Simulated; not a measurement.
## TiB4: balancing the decomposition

Theory: DFT PBE, scalar-relativistic, plane waves, PAW. Settings: cutoff 420 eV, Γ-centred meshes spaced at most about 0.3 Å⁻¹, and about 0.25 Å⁻¹ or finer for metals (2π included), Gaussian smearing. No spin polarisation.

Energies over the elements count from the elements' standard structures at the same level, with no fitted energy shifts.

All energies are static (0 K, no zero-point motion).

A trial sheet of TiB4 (reached from: MB2-sandwich type; relaxed: layer group p6/mmm (No. 80), a = 3.025 Å, b = 3.025 Å, γ = 120.0°, thickness 3.08 Å between the outermost nuclei) has a formation energy of -0.041 eV/atom. It holds B–B nets (shortest 1.75 Å). At its composition the lowest mixture among the elements and 4 reference phases computed alike (others may be missing) consists of these:

```
        phase             source  ΔE_f (eV/atom)
    B (solid)            element           0.000
TiB2 (P6/mmm)  Materials Project          -1.066
```

Q: Write the balanced decomposition and find its energy per atom, per formula unit and per mole of formula units.

A: Balancing Ti and B gives TiB4 → 2 B + TiB2. The left side holds 5 atoms, and the products take 2/5 (B) and 3/5 (TiB2) of them. The mixture therefore lies at 2/5 × (0.000) + 3/5 × (-1.066) = -0.640 eV/atom. The reaction energy is -0.640 − (-0.041) = -0.599 eV/atom. Times 5 atoms that is -2.995 eV per TiB4, and times 96.485 it is -289 kJ per mole of TiB4. Decomposition is downhill, so the trial structure is unstable against this mixture. The rivals are bulk phases, so the margin includes the cost of making a free sheet.
